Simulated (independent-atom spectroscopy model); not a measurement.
**La₂Zn₆Ge₃: ion backscattering**

Material: La₂Zn₆Ge₃, density 6.904 g/cm³ (from a cell in the Crystallography Open Database). Calculated for a thin film: kinematic factor at the mean atomic weight, Rutherford cross section in the laboratory frame with L'Ecuyer screening, area = atoms × cross section. Energy loss, isotope splitting and nuclear resonances are left out, resolution is ideal, and atoms about as light as the ion give no peak.

Conditions: 0.1 MeV ¹H ions, scattering angle 150°.

| energy (keV) | assignment | relative intensity | kinematic factor | cross section (b/sr) |
| --- | --- | --- | --- | --- |
| 94.4 | Zn | 88.8 | 0.9441 | 128 |
| 95.0 | Ge | 50.3 | 0.9496 | 145 |
| 97.3 | La | 100.0 | 0.9733 | 431 |

**Question.** How do the shares of the listed intensity compare with the atomic fractions?

**Answer.** La: 41.8 % of the intensity, 18.2 % of the atoms; Zn: 37.1 % of the intensity, 54.5 % of the atoms; Ge: 21.0 % of the intensity, 27.3 % of the atoms. The Rutherford cross section grows roughly as Z².
